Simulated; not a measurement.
# Property card for CaO

CaO:
```cif
data_Ca2O2
_chemical_formula_sum 'Ca2 O2'
_space_group_name_H-M_alt 'P4/nmm :1'
_space_group_IT_number 129
_space_group_name_Hall 'P 4ab 2ab -1ab'
_cell_length_a 4.24191
_cell_length_b 4.24191
_cell_length_c 3.40002
_cell_angle_alpha 90.000
_cell_angle_beta 90.000
_cell_angle_gamma 90.000
loop_
_space_group_symop_operation_xyz
  'x, y, z'
  '-y+1/2, x+1/2, z'
  '-x, -y, z'
  'y+1/2, -x+1/2, z'
  'x+1/2, -y+1/2, -z'
  '-y, -x, -z'
  '-x+1/2, y+1/2, -z'
  'y, x, -z'
  '-x+1/2, -y+1/2, -z'
  'y, -x, -z'
  'x+1/2, y+1/2, -z'
  '-y, x, -z'
  '-x, y, z'
  'y+1/2, x+1/2, z'
  'x, -y, z'
  '-y+1/2, -x+1/2, z'
loop_
_atom_site_label
_atom_site_type_symbol
_atom_site_symmetry_multiplicity
_atom_site_Wyckoff_symbol
_atom_site_fract_x
_atom_site_fract_y
_atom_site_fract_z
_atom_site_occupancy
Ca1 Ca 2 c 0.50000 0.00000 0.25041 1
O1 O 2 a 0.00000 0.00000 0.00000 1
```

Space group P4/nmm (No. 129); conventional cell a = b = 4.2419 Å, c = 3.4000 Å, α = β = γ = 90.00°.

Method: plane-wave PAW PBE. Geometry: relaxed at this level of theory. Other levels are named where they apply.

Cell and energy:

```yaml
volume_per_atom: 15.29 Å³
density: 3.04 g/cm³
Formation energy from the elements (no fitted shifts): -2.57 eV/atom
```

Electronic structure:

```yaml
band_gap: 2.57 eV (indirect)
valence_band_maximum: on the M–Γ line, 58 % of the way from M
conduction_band_minimum: at Γ
smallest_direct_gap_on_the_standard_path: 2.70 eV
electron_effective_mass: 0.40, 0.43, 0.43 mₑ (principal values)
hole_effective_mass: 0.81, 2.6, 2.8 mₑ (principal values)
```

Mechanics:

```yaml
Bulk modulus (Birch–Murnaghan fit): 18.7 GPa
Pressure derivative B′: 8.9
```

The start of the workflow was typed in or built on a structure type; neither database checked (COD, Materials Project) lists it. It is not the phase usual at ambient conditions (space group No. 225). The cell was relaxed with PBE under the symmetry of its start; its stability against distortions is not shown here. The references are the lowest solids computed at this level, not always the standard phases (solids in place of the gases).

Potentials: the earlier of the program's two PAW sets.
